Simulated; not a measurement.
### Question
LaTaO₄ in space group Cmc2_1 (No. 36; Pearson symbol oS24) is relaxed with the unnamed program at the r²SCAN level (PAW). What lattice parameters of the conventional cell result?

### Answer
a = 3.953 Å, b = 14.712 Å, c = 5.649 Å.

### Question
Give the free coordinates with the occupied sites.

### Answer
In one choice of origin and axes:

```
atom  site  symmetry       x       y       z
----  ----  --------  ------  ------  ------
La      4a       m..  0.0000  0.1713  0.1693
Ta      4a       m..  0.0000  0.4148  0.2164
O       4a       m..  0.0000  0.0866  0.7493
O       4a       m..  0.0000  0.5307  0.0591
O       4a       m..  0.0000  0.3010  0.4230
O       4a       m..  0.0000  0.6633  0.4496
```

### Question
Is it a metal or does it have a gap at this level?

### Answer
A gap of 3.89 eV, indirect.

The workflow started from a Materials Project entry (that database holds measured and hypothetical structures alike); the Crystallography Open Database files this formula in space group No. 36, but the cells were not matched. Its standing as an ambient phase is unchecked. The cell was relaxed with r²SCAN under the symmetry of its start; its stability against distortions is not shown here. No spin polarisation was allowed. Scalar-relativistic: spin–orbit coupling is off unless named, which matters more the heavier the elements.

Potentials: the later of the program's two PAW sets.
